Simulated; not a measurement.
# A vibration from a frozen displacement in RbSrCl3

The calculation used DFT PBE, scalar-relativistic, plane waves, PAW. Settings: plane waves to 420 eV, k-mesh 4×4×4 (Γ-centred), Gaussian smearing 0.05 eV. No spin polarisation. Energies are free energies at this smearing, counted from the undisturbed cell; pressure is positive in compression.

The undisturbed cell (as given, not relaxed at this level; it stands at 0.0 GPa, and it needn't be the usual structure):

```
Rb Sr Cl
1.0
     5.69630    0.00000    0.00000
     0.00000    5.69630    0.00000
     0.00000    0.00000    5.69630
Rb Sr Cl
1 1 3
Cartesian
  2.8482 2.8482 2.8482
  0.0000 0.0000 0.0000
  2.8482 0.0000 0.0000
  0.0000 2.8482 0.0000
  0.0000 0.0000 2.8482
```

Every Sr atom is moved by x along the Cartesian unit vector (-0.577, -0.577, -0.577); the cell and all other atoms stay fixed. The cell's volume is 184.83 Å³; the moved atoms weigh 87.620 u together and the others 191.818 u. Some rows repeat others by symmetry and weren't run.

```
  x (Å)  ΔE (meV/cell) total force on the moved atoms along the move (eV/Å) pressure (GPa)
-0.3000         201.64                                                1.3524          0.5846
-0.2625         154.15                                                1.1804          0.4432
-0.2250         113.09                                                1.0093          0.3198
-0.1875          78.43                                                0.8392          0.2148
-0.1500          50.14                                                0.6700          0.1284
-0.1125          28.18                                                0.5016          0.0609
-0.0750          12.52                                                0.3339          0.0126
-0.0375           3.13                                                0.1668         -0.0165
 0.0000           0.00                                                0.0000         -0.0262
 0.0375           3.13                                               -0.1668         -0.0165
 0.0750          12.52                                               -0.3339          0.0126
 0.1125          28.18                                               -0.5016          0.0609
 0.1500          50.14                                               -0.6700          0.1284
 0.1875          78.43                                               -0.8392          0.2148
 0.2250         113.09                                               -1.0093          0.3198
 0.2625         154.15                                               -1.1804          0.4432
 0.3000         201.64                                               -1.3524          0.5846
```

Q: What frequency belongs to this motion?

A: The force constant is k = −dF/dx = 4.448 eV/Å², from the parabola through x = -0.0375, 0 and 0.0375. In every cell the moved atoms swing against the rest, so the mass is μ = m₁m₂/(m₁ + m₂) = 60.146 u, and ν̃ = 521.5 cm⁻¹ × √(|k|/μ) = 142 cm⁻¹. The pattern needn't be a normal mode: ν̃² is then a weighted mean of the squared nonzero frequencies at the zone centre of this cell, taken without macroscopic field, so it lies between the lowest and the highest of them.

Q: How far does the harmonic law reach?

A: At x = -0.300 Å, kx²/2 = 200.16 meV against the computed 201.64 meV (+0.7 %): the well is still close to harmonic there.

Q: The pressure changes with x². What does that say about the frequency under compression?

A: With E = k(V)x²/2, k ∝ V^(−2γ) and x scaling with the cell as V^(1/3), P − P0 = −∂E/∂V = (2γ − 2/3) ΔE/V. At x = 0.0750 Å, V(P − P0) = 184.83 × 0.03877 / 160.2 eV = 44.72 meV and ΔE = 12.52 meV, so γ = 1/3 + V(P − P0)/(2ΔE) = 2.12. This is the Grüneisen parameter of the motion under uniform scaling of the cell: shrinking the cell evenly by 1 % in volume raises the frequency by about 2.12 %.

Many cubic perovskites lower their energy by tilts or polar distortions; a scan of this one displacement doesn't rule them out.

Time and hardware: 9 of the runs behind this (PBE single point; inputs of 5 atoms) took 6.2 to 10 s of wall time each (median 10 s), on one thread (processor not recorded). The program was a development build.
